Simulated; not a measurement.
Input, command and steps of a relaxation.

```yaml
crystal:
  lattice:
    - [-4.204850159, 0.0, 0.0]
    - [0.0, 4.218999258, 0.0]
    - [0.0, 0.0, -5.1882737515]
  atoms:
    - { symbol: Cu, position: [0.75, 0.25, 0.0] }
    - { symbol: Cu, position: [0.25, 0.75, 0.0] }
    - { symbol: Cu, position: [0.75, 0.75, 0.5] }
    - { symbol: Ag, position: [0.25, 0.25, 0.5] }
    - { symbol: O, position: [0.0, 0.5, 0.75] }
    - { symbol: O, position: [0.5, 0.0, 0.75] }
    - { symbol: O, position: [0.0, 0.5, 0.25] }
    - { symbol: O, position: [0.5, 0.0, 0.25] }
basis:
  ecutwfc: 420
kpoints:
  mp_grid: { grid: [8, 8, 8] }
hamiltonian:
  xc: pbesol
scf:
  occupations: { method: gaussian, width: 0.1 }
output:
  forces: true
  stress: true
  eigenvalues: true
relax:
  adjacent_minimum: "off"
  f_tol: 0.015
  max_steps: 60
  cell: { stress_tol: 0.15 }
```

```bash
dft run input.yaml --threads 1 --pin off --max-ram 2560MiB --backend cpu --events-out ev --progress --plain --runs-dir out
```

The calculation used DFT PBEsol, scalar-relativistic, plane waves, PAW.

Of 11 frames 9 are shown, positions in Å and forces in eV/Å; the SCF threshold varies from step to step. Steps run on the plane waves of an earlier cell, with a Pulay correction in the pressure. The basis is chosen afresh for the last frame, the zero of the energies, and at times for earlier ones too; energy and pressure step there, also at an unchanged geometry.

```xyz
8
Lattice="-4.2049 0.0000 0.0000 0.0000 4.2190 0.0000 0.0000 0.0000 -5.1883" Properties=species:S:1:pos:R:3:forces:R:3 pbc="T T T" step=1 free_energy_over_end_meV_per_atom=70.64 pressure_GPa=1.72
Cu   -3.1536    1.0548    0.0000    0.0000    0.0000    0.0000
Cu   -1.0512    3.1642    0.0000    0.0000    0.0000    0.0000
Cu   -3.1536    3.1642   -2.5941    0.0000    0.0000    0.0000
Ag   -1.0512    1.0548   -2.5941    0.0000    0.0000    0.0000
O     0.0000    2.1095   -3.8912    0.8174    0.8192   -1.0497
O    -2.1024    0.0000   -3.8912   -0.8174   -0.8192   -1.0497
O     0.0000    2.1095   -1.2971    0.8174    0.8192    1.0497
O    -2.1024    0.0000   -1.2971   -0.8174   -0.8192    1.0497
8
Lattice="-4.2100 -0.0349 0.0000 0.0350 4.2224 0.0000 0.0000 0.0000 -5.2051" Properties=species:S:1:pos:R:3:forces:R:3 pbc="T T T" step=2 free_energy_over_end_meV_per_atom=41.08 pressure_GPa=-0.25
Cu   -3.1488    1.0294    0.0000    0.0000    0.0000    0.0000
Cu   -1.0263    3.1581    0.0000    0.0000    0.0000    0.0000
Cu   -3.1313    3.1406   -2.6025    0.0000    0.0000    0.0000
Ag   -1.0438    1.0469   -2.6025    0.0000    0.0000    0.0000
O     0.0436    2.1372   -3.9158    0.5464    0.5482   -0.6988
O    -2.1311   -0.0434   -3.9158   -0.5464   -0.5482   -0.6988
O     0.0436    2.1372   -1.2893    0.5464    0.5482    0.6988
O    -2.1311   -0.0434   -1.2893   -0.5464   -0.5482    0.6988
8
Lattice="-4.1711 -0.1554 0.0000 0.1559 4.1781 0.0000 0.0000 0.0000 -5.1239" Properties=species:S:1:pos:R:3:forces:R:3 pbc="T T T" step=3 free_energy_over_end_meV_per_atom=8.23 pressure_GPa=5.54
Cu   -3.0893    0.9280    0.0000    0.0000    0.0000    0.0000
Cu   -0.9258    3.0947    0.0000    0.0000    0.0000    0.0000
Cu   -3.0114    3.0170   -2.5620    0.0000    0.0000    0.0000
Ag   -1.0038    1.0057   -2.5620    0.0000    0.0000    0.0000
O     0.1737    2.1845   -3.8803    0.0994    0.1026    0.0234
O    -2.1813   -0.1731   -3.8803   -0.0994   -0.1026    0.0234
O     0.1737    2.1845   -1.2437    0.0994    0.1026   -0.0234
O    -2.1813   -0.1731   -1.2437   -0.0994   -0.1026   -0.0234
8
Lattice="-4.2371 -0.2019 0.0000 0.2026 4.2427 0.0000 0.0000 0.0000 -5.1687" Properties=species:S:1:pos:R:3:forces:R:3 pbc="T T T" step=4 free_energy_over_end_meV_per_atom=2.57 pressure_GPa=-1.17
Cu   -3.1272    0.9092    0.0000    0.0000    0.0000    0.0000
Cu   -0.9073    3.1316    0.0000    0.0000    0.0000    0.0000
Cu   -3.0259    3.0306   -2.5843    0.0000    0.0000    0.0000
Ag   -1.0086    1.0102   -2.5843    0.0000    0.0000    0.0000
O     0.2148    2.2347   -3.9113    0.0148    0.0167    0.0000
O    -2.2321   -0.2142   -3.9113   -0.0148   -0.0167    0.0000
O     0.2148    2.2347   -1.2574    0.0148    0.0167    0.0000
O    -2.2321   -0.2142   -1.2574   -0.0148   -0.0167    0.0000
8
Lattice="-4.2314 -0.2149 0.0000 0.2156 4.2370 0.0000 0.0000 0.0000 -5.1487" Properties=species:S:1:pos:R:3:forces:R:3 pbc="T T T" step=5 free_energy_over_end_meV_per_atom=1.87 pressure_GPa=0.01
Cu   -3.1196    0.8981    0.0000    0.0000    0.0000    0.0000
Cu   -0.8961    3.1240    0.0000    0.0000    0.0000    0.0000
Cu   -3.0118    3.0165   -2.5744    0.0000    0.0000    0.0000
Ag   -1.0039    1.0055   -2.5744    0.0000    0.0000    0.0000
O     0.2252    2.2359   -3.8921    0.0018    0.0004   -0.0206
O    -2.2331   -0.2249   -3.8921   -0.0018   -0.0004   -0.0206
O     0.2252    2.2359   -1.2566    0.0018    0.0004    0.0206
O    -2.2331   -0.2249   -1.2566   -0.0018   -0.0004    0.0206
8
Lattice="-4.2325 -0.2123 0.0000 0.2130 4.2387 0.0000 0.0000 0.0000 -5.1468" Properties=species:S:1:pos:R:3:forces:R:3 pbc="T T T" step=7 free_energy_over_end_meV_per_atom=0.21 pressure_GPa=0.18
Cu   -3.1211    0.9005    0.0000    0.0000    0.0000    0.0000
Cu   -0.8984    3.1259    0.0000    0.0000    0.0000    0.0000
Cu   -3.0146    3.0198   -2.5734    0.0000    0.0000    0.0000
Ag   -1.0049    1.0066   -2.5734    0.0000    0.0000    0.0000
O     0.2245    2.2371   -3.8924   -0.0036   -0.0019   -0.0032
O    -2.2342   -0.2239   -3.8924    0.0036    0.0019   -0.0032
O     0.2245    2.2371   -1.2544   -0.0036   -0.0019    0.0032
O    -2.2342   -0.2239   -1.2544    0.0036    0.0019    0.0032
8
Lattice="-4.2410 -0.2307 0.0000 0.2315 4.2465 0.0000 0.0000 0.0000 -5.1375" Properties=species:S:1:pos:R:3:forces:R:3 pbc="T T T" step=8 free_energy_over_end_meV_per_atom=0.08 pressure_GPa=0.07
Cu   -3.1229    0.8886    0.0000    0.0000    0.0000    0.0000
Cu   -0.8867    3.1272    0.0000    0.0000    0.0000    0.0000
Cu   -3.0072    3.0118   -2.5688    0.0000    0.0000    0.0000
Ag   -1.0024    1.0039   -2.5688    0.0000    0.0000    0.0000
O     0.2356    2.2431   -3.8830    0.0034    0.0029    0.0006
O    -2.2404   -0.2352   -3.8830   -0.0034   -0.0029    0.0006
O     0.2356    2.2431   -1.2545    0.0034    0.0029   -0.0006
O    -2.2404   -0.2352   -1.2545   -0.0034   -0.0029   -0.0006
8
Lattice="-4.2410 -0.2307 0.0000 0.2315 4.2465 0.0000 0.0000 0.0000 -5.1375" Properties=species:S:1:pos:R:3:forces:R:3 pbc="T T T" step=9 free_energy_over_end_meV_per_atom=0.00 pressure_GPa=0.07
Cu   -3.1229    0.8886    0.0000    0.0000    0.0000    0.0000
Cu   -0.8867    3.1272    0.0000    0.0000    0.0000    0.0000
Cu   -3.0072    3.0118   -2.5688    0.0000    0.0000    0.0000
Ag   -1.0024    1.0039   -2.5688    0.0000    0.0000    0.0000
O     0.2356    2.2431   -3.8830    0.0035    0.0030    0.0005
O    -2.2404   -0.2352   -3.8830   -0.0035   -0.0030    0.0005
O     0.2356    2.2431   -1.2545    0.0035    0.0030   -0.0005
O    -2.2404   -0.2352   -1.2545   -0.0035   -0.0030   -0.0005
8
Lattice="-4.2434 -0.2341 0.0000 0.2349 4.2476 0.0000 0.0000 0.0000 -5.1368" Properties=species:S:1:pos:R:3:forces:R:3 pbc="T T T" step=11 free_energy_over_end_meV_per_atom=0.00 pressure_GPa=0.00
Cu   -3.1238    0.8863    0.0000    0.0000    0.0000    0.0000
Cu   -0.8847    3.1271    0.0000    0.0000    0.0000    0.0000
Cu   -3.0064    3.0101   -2.5684    0.0000    0.0000    0.0000
Ag   -1.0021    1.0034   -2.5684    0.0000    0.0000    0.0000
O     0.2384    2.2447   -3.8821   -0.0006   -0.0006   -0.0005
O    -2.2427   -0.2380   -3.8821    0.0006    0.0006   -0.0005
O     0.2384    2.2447   -1.2547   -0.0006   -0.0006    0.0005
O    -2.2427   -0.2380   -1.2547    0.0006    0.0006    0.0005
```

Time: 10 min on 1 thread of Arm Neoverse V2 (shared host), peak memory 0.86 GiB.

Spin polarisation was left out, and a magnetic state may lie lower.